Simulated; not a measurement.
In₂HgTe₄:
```yaml
crystal:
  lattice:
    - [-3.11621, 3.11621, 6.19948]
    - [3.11621, -3.11621, 6.19948]
    - [3.11621, 3.11621, -6.19948]
  atoms:
    - { symbol: In, position: [0.25000, 0.75000, 0.50000] }
    - { symbol: In, position: [0.50000, 0.50000, 0.00000] }
    - { symbol: Hg, position: [0.00000, 0.00000, 0.00000] }
    - { symbol: Te, position: [0.85852, 0.36147, 0.94043] }
    - { symbol: Te, position: [0.63853, 0.57896, 0.49705] }
    - { symbol: Te, position: [0.42104, 0.91809, 0.05957] }
    - { symbol: Te, position: [0.08191, 0.14148, 0.50295] }
```

x, y and z are the axes in which the lattice vectors are written.

Task: Give the high-frequency dielectric tensor and the Born effective charge tensors of the independent atoms from DFPT, PBEsol (plane waves, PAW).

Result: 
ε∞:
```
12.5  0.00  0.00
0.00  12.5  0.00
0.00  0.00  11.9
```
Z* of atom 1 (In), rows: field, columns: displacement, in e:
```
 2.72   0.03   0.00
-0.03   2.72   0.00
 0.00   0.00   2.85
```
Z* of atom 2 (In), rows: field, columns: displacement, in e:
```
 2.76   0.58   0.00
-0.58   2.76   0.00
 0.00   0.00   2.84
```
Z* of atom 3 (Hg), rows: field, columns: displacement, in e:
```
 2.67  -0.28   0.00
 0.28   2.67   0.00
 0.00   0.00   2.65
```
Z* of atom 4 (Te), rows: field, columns: displacement, in e:
```
-1.89   0.45  -0.45
 0.62  -2.19  -0.44
-0.55  -0.45  -2.08
```

Space group I-4. The workflow started from a Materials Project entry (that database holds measured and hypothetical structures alike); the Crystallography Open Database files this formula in space group No. 82, but the cells were not matched. Its standing as an ambient phase is unchecked. The PBEsol relaxation kept the symmetry of its start; its stability against distortions is not shown here. Spin–orbit coupling is left out wherever it is not named.

Potentials: the later of the program's two PAW sets.
